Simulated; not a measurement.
MgO:
```cif
data_MgO
_chemical_formula_sum 'Mg1 O1'
_space_group_name_H-M_alt 'Pm-3m'
_space_group_IT_number 221
_space_group_name_Hall '-P 4 2 3'
_cell_length_a 2.63352
_cell_length_b 2.63352
_cell_length_c 2.63352
_cell_angle_alpha 90.000
_cell_angle_beta 90.000
_cell_angle_gamma 90.000
loop_
_atom_site_label
_atom_site_type_symbol
_atom_site_symmetry_multiplicity
_atom_site_Wyckoff_symbol
_atom_site_fract_x
_atom_site_fract_y
_atom_site_fract_z
_atom_site_occupancy
Mg1 Mg 1 a 0.00000 0.00000 0.00000 1
O1 O 1 b 0.50000 0.50000 0.50000 1
```

Relaxed with PBEsol.

Q: Give the optical modes at the zone centre with their infrared activity from DFPT, plane-wave PAW PBEsol.

A: Transverse frequencies, without the LO–TO term; a row sums one degenerate level.

```csv
ω (cm⁻¹),degeneracy,IR ((D/Å)²/amu),activity,symmetry
128,3,32.85,IR,T1u
```

Q: How high does the top mode go among those that the LO–TO term moves?

A: 596 cm⁻¹ for q along x.

This is a known high-pressure phase of the composition, computed here at zero pressure and temperature. The cell was relaxed with PBEsol under the symmetry of its start. At this level the phase is dynamically unstable (imaginary phonons).

Potentials: the earlier of the program's two PAW sets. The files were generated under PBE; for other functionals the program regenerates the frozen cores, and for LDA and PBEsol the local potential too.
